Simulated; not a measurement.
According to PBEsol (plane waves, PAW), GaAs in the cubic phase (Pa-3; Ga on 8c, As on 8c) relaxes to a = 6.927 Å. Ga has 4 nearest neighbours from 2.42 Å (tetrahedral); As has 4 nearest neighbours from 2.42 Å (tetrahedral). Its formation energy from the elements is -0.20 eV/atom, with no fitted shifts.

Electronic character: no gap, with almost no states at the Fermi level (zero-gap or semimetallic). Gap from PBEsol with spin–orbit coupling: none (metallic).

The bulk modulus is 671 kbar. The relaxed-ion elastic constants in GPa are C11 = 123, C12 = 39.0, C44 = 45.3. The elastic constants imply a Debye temperature near 331 K.

The workflow started from a Materials Project entry (that database holds measured and hypothetical structures alike); the Crystallography Open Database copy checked does not list it. It is not the phase usual at ambient conditions (space group No. 216). The cell was relaxed with PBEsol under the symmetry of its start; whether a distortion lowers the energy is not shown. As this level gives no gap, shear constants depend on the k-mesh and smearing (Fermi–Dirac, 0.1 eV here). The references are the lowest solids computed at this level, not always the standard phases. Scalar-relativistic: spin–orbit coupling is off unless named, which matters more the heavier the elements.

Potentials: the earlier of the program's two PAW sets. The files were generated under PBE; for other functionals the program regenerates the frozen cores, and for LDA and PBEsol the local potential too.
